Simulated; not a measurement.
CdI₂ in space group P-3m1 (No. 164; Pearson symbol hP9) at seven volumes, DFT-r²SCAN+D4 with PAW potentials, shape and atoms relaxed at each. One row is withheld.

```json
[
 {"V (Å³/atom)": "33.363", "P (GPa)": "?", "gap on the k-mesh (eV)": "?"},
 {"V (Å³/atom)": "34.463", "P (GPa)": "1.21", "gap on the k-mesh (eV)": "2.59"},
 {"V (Å³/atom)": "35.563", "P (GPa)": "0.51", "gap on the k-mesh (eV)": "2.63"},
 {"V (Å³/atom)": "36.663", "P (GPa)": "0.00", "gap on the k-mesh (eV)": "2.67"},
 {"V (Å³/atom)": "37.763", "P (GPa)": "-0.37", "gap on the k-mesh (eV)": "2.71"},
 {"V (Å³/atom)": "38.863", "P (GPa)": "-0.57", "gap on the k-mesh (eV)": "2.75"},
 {"V (Å³/atom)": "39.963", "P (GPa)": "-0.69", "gap on the k-mesh (eV)": "2.79"}
]
```

Question: Fit the shown pressures and predict the withheld one.

Answer: Third-order Birch–Murnaghan: P = (3/2)B₀(x^(7/2) − x^(5/2))[1 + (3/4)(B′ − 4)(x − 1)] with x = (V₀/V)^(2/3). Least squares on the six rows gives V₀ = 36.645 Å³/atom, B₀ = 14.10 GPa, B′ = 11.73. At V = 33.363, x = 1.0646 and P = 2.19 GPa. The run itself gave 2.13 GPa.

Question: Do the same for the gap.

Answer: A parabola in y = ln(V/V₀) gives E_g = 2.67 + (1.3)y + (1)y² eV; at y = -0.0938 that is 2.55 eV. The run gave 2.53 eV.

The workflow started from a Materials Project entry (that database holds measured and hypothetical structures alike); the Crystallography Open Database files this formula in space group No. 164, but the cells were not matched. Whether it is the stable phase at ambient conditions was not checked. Symmetry was held in the r²SCAN+D4 relaxation; its stability against distortions is not shown here. Spin–orbit coupling is left out wherever it is not named.

Potentials: the later of the program's two PAW sets.
